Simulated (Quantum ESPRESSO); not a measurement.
Electric field gradients in Rb2ZrF6 (changed cell)

```xyz
9
Lattice="6.1716 0.0000 0.0000 -3.0858 5.3447 0.0000 0.0000 0.0000 4.6676" Properties=species:S:1:pos:R:3 pbc="T T T"
Rb     0.0000     3.5632     3.2913
Rb     3.0858     1.7816     1.3763
Zr     0.0000     0.0000     0.0000
F      4.6973     0.8512     3.5774
F     -1.6115     4.4936     1.0902
F      3.0858     3.6424     3.5774
F      0.0000     1.7024     1.0902
F      1.4743     0.8512     3.5774
F      1.6115     4.4936     1.0902
```
The cell was made here from a computed Materials Project entry: strained by -2 % along the unique axis and by +1 % across it, atoms relaxed (PBE without dispersion, pw.x of a modified build of Quantum ESPRESSO, symmetry kept). The parent is Rb2ZrF6 in P-3m1; whether this form has been observed was not checked. Stability against distortions was not tested. The run has no spin polarisation.

Computed: field gradients by PBE PAW (JTH datasets; density from pw.x of Quantum ESPRESSO, gradients reconstructed from it by a script), 22.5 Ha, k-mesh 4×4×5 through Γ.

```
site                        site symmetry  Vzz (a.u.)   η_Q  ∣C_Q∣ (MHz)
--------------------------  -------------  ----------  ----  -----------
Rb (atoms 1, 2)                        3m      -0.189  0.00  12.3 (⁸⁵Rb)
Zr (atom 3)                           -3m       0.589  0.00  24.4 (⁹¹Zr)
F (atoms 4, 5, 6, 7, 8, 9)              m       0.222  0.35            –
```

Quadrupole moments taken as inputs (sizes, barn, from the tables of PySCF and pymatgen): ⁸⁵Rb 0.276, ⁹¹Zr 0.176.

Convention: |Vzz| is the largest principal value, η_Q = (Vxx − Vyy)/Vzz, |C_Q| = |eQVzz/h|. Cores are frozen. Against all-electron runs on small test molecules, this scheme's |Vzz| missed by −6 to +4 % (−29 % in KF) on F. Rb, Zr had no test against all-electron runs. The structure is static (0 K, no zero-point motion).
